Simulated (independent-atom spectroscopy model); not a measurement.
## Na₂Mn₂S₃: ion backscattering

Material: Na₂Mn₂S₃, density 2.745 g/cm³ (from a DFT-relaxed cell). Simulated ion backscattering from a thin film (Rutherford cross sections with L'Ecuyer screening, mean atomic weights, no energy loss or resonances); ideal resolution, and atoms about as light as the ion give no peak.

Conditions: 3 MeV ⁷Li ions, scattering angle 160°.

```
energy (keV)  assignment  relative intensity  kinematic factor  cross section (b/sr)
         882          Na                16.6            0.2941                 0.138
        1265           S                57.9            0.4218                 0.321
        1823          Mn               100.0            0.6076                 0.831
```
